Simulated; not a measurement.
# Varying the input for ScSi2

All trials start from this input:

```yaml
crystal:
  lattice:
    - [3.6599987106, 0.0, 0.0]
    - [-1.8299993553, 3.1696518612, 0.0]
    - [0.0, 0.0, 3.87]
  atoms:
    - { symbol: Sc, position: [0.0, 0.0, 0.0] }
    - { symbol: Si, position: [0.3333333333, 0.6666666667, 0.5] }
    - { symbol: Si, position: [0.6666666667, 0.3333333333, 0.5] }
basis:
  ecutwfc: 420
kpoints:
  mp_grid: { grid: [6, 6, 4] }
hamiltonian:
  xc: pbe
scf:
  occupations: { method: gaussian, width: 0.1 }
output:
  forces: true
  stress: true
  eigenvalues: true
```

Command:

```bash
dft run input.yaml --threads 1 --pin off --max-ram 1331MiB --backend cpu --events-out ev --progress --plain --runs-dir out
```

The run converges in 6 SCF iterations on 21 irreducible k-points: pressure 24.82 GPa, no gap.

These settings were drawn at random to show what each does; none of the numbers is a converged property of the crystal. Each trial's input is given as a difference from the reference's; energies are extrapolated to zero smearing where there is one, and pressure is positive in compression.

Problem. Trial 1:

```diff
-basis:
-  ecutwfc: 420
+basis: {}
 hamiltonian:
-  xc: pbe
+  xc: revpbe
```

What does the program give?

Solution. The run converges in 6 SCF iterations on 21 irreducible k-points: pressure 27.03 GPa, no gap.

Problem. Trial 2 (strained):

```diff
 crystal:
   lattice:
-    - [3.6599987106, 0.0, 0.0]
-    - [-1.8299993553, 3.1696518612, 0.0]
-    - [0.0, 0.0, 3.87]
+    - [3.8071491045, 0.2234714042, 0.0010093781]
+    - [-1.7100426392, 3.3279137179, -0.0946682087]
+    - [0.0010672937, -0.1149693521, 4.1188717543]
 scf:
+  n_extra_bands: 8
```

What does the program give?

Solution. The run converges in 6 SCF iterations on 76 irreducible k-points: energy 146 meV per atom below the reference, pressure 2.23 GPa, largest force 2.489 eV/Å, no gap.

Problem. Trial 3:

```diff
 kpoints:
-  mp_grid: { grid: [6, 6, 4] }
+  mp_grid: { kspacing: 0.96 }
```

What does the program give?

Solution. The run converges in 7 SCF iterations on 6 irreducible k-points: energy 10.2 meV per atom above the reference, pressure 26.37 GPa, no gap.

Problem. Trial 4:

```diff
 basis:
-  ecutwfc: 420
+  ecutwfc: "14 Ha"
 kpoints:
-  mp_grid: { grid: [6, 6, 4] }
+  mp_grid: { grid: [3, 3, 1] }
 hamiltonian:
+  dispersion: none
 scf:
+  mixing: { beta: 0.19, preconditioner: none }
+  max_iter: 71
+magnetization:
+  spin_polarized: true
+  initial_magnetization: 0.0
+  spin_locking: { lock_magnetization: hard }
```

How does this run end?

Solution. The run converges in 9 SCF iterations on 3 irreducible k-points: pressure 28.68 GPa, no gap, cell moment 0.00 μB. It warns that the cutoff lies under the recommended one, 420 eV for these potentials; that no starting moments were given; that the SCF threshold is loose for the stress.

Problem. Trial 5:

```diff
 hamiltonian:
+  hubbard: { sites: [{ species: Sc, l: d, u_eff: 1.3 }] }
```

What happens?

Solution. The run converges in 7 SCF iterations on 21 irreducible k-points: pressure 26.35 GPa, no gap. It warns that the count of filled bands differs between k-points. Under a U the state reached may not be the lowest.

Problem. Trial 6:

```diff
 hamiltonian:
+  hubbard: { sites: [{ species: Sc, l: d, u_eff: 3.1 }], projectors: atomic }
```

How does this run end?

Solution. The run converges in 9 SCF iterations on 21 irreducible k-points: pressure 28.59 GPa, no gap. It warns that the count of filled bands differs between k-points.

Wall time of the runs with 3 atoms in the input: revPBE single point, 2.3 s; PBE single point (4 runs), 1.3 to 7.3 s each; PBE+U single point (2 runs), 3.1 to 3.2 s each. They ran on one thread (processor not recorded). Each time covers all that its run computed. The program was a development build.
